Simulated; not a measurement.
MgS (wurtzite, P6_3mc) under volume change, PBEsol (plane waves, PAW), shape and atoms relaxed at each volume.

```json
[
 {"V (Å³/atom)": "20.519", "E − E(relaxed) (meV/atom)": "37.9", "P (GPa)": "6.37", "gap on the k-mesh (eV)": "3.62"},
 {"V (Å³/atom)": "21.196", "E − E(relaxed) (meV/atom)": "16.0", "P (GPa)": "4.00", "gap on the k-mesh (eV)": "3.56"},
 {"V (Å³/atom)": "21.872", "E − E(relaxed) (meV/atom)": "3.8", "P (GPa)": "1.85", "gap on the k-mesh (eV)": "3.44"},
 {"V (Å³/atom)": "22.549", "E − E(relaxed) (meV/atom)": "0.0", "P (GPa)": "0.00", "gap on the k-mesh (eV)": "3.31"},
 {"V (Å³/atom)": "23.225", "E − E(relaxed) (meV/atom)": "(withheld)", "P (GPa)": "(withheld)", "gap on the k-mesh (eV)": "(withheld)"},
 {"V (Å³/atom)": "23.901", "E − E(relaxed) (meV/atom)": "13.2", "P (GPa)": "-2.98", "gap on the k-mesh (eV)": "3.04"},
 {"V (Å³/atom)": "24.578", "E − E(relaxed) (meV/atom)": "(withheld)", "P (GPa)": "(withheld)", "gap on the k-mesh (eV)": "(withheld)"}
]
```

### Question
Fill in the missing entries.

### Answer

- 23.225, E − E(relaxed) (meV/atom): 3.5
- 23.225, P (GPa): -1.61
- 23.225, gap on the k-mesh (eV): 3.17
- 24.578, E − E(relaxed) (meV/atom): 28.4
- 24.578, P (GPa): -4.17
- 24.578, gap on the k-mesh (eV): 2.92

### Question
What does a third-order Birch–Murnaghan fit give for V₀, B₀ and B′?

### Answer
V₀ = 22.55 Å³/atom, B₀ = 57.0 GPa, B′ = 3.7.

### Question
How does the gap respond to pressure, on average over the whole volume range?

### Answer
dE_g/d ln V ≈ -4.1 eV, so dE_g/dP = −(dE_g/d ln V)/B₀ ≈ 72 meV/GPa (for the gap sampled on this mesh).

The first step of the workflow began from a Materials Project structure, measured or hypothetical; the Crystallography Open Database copy checked does not list it. COD files the formula under space group No. 225, so this cell is another polymorph or a model. Its standing as an ambient phase is unchecked. Symmetry was held in the PBEsol relaxation; phonons on a q-mesh show no instability.

Potentials: the later of the program's two PAW sets.
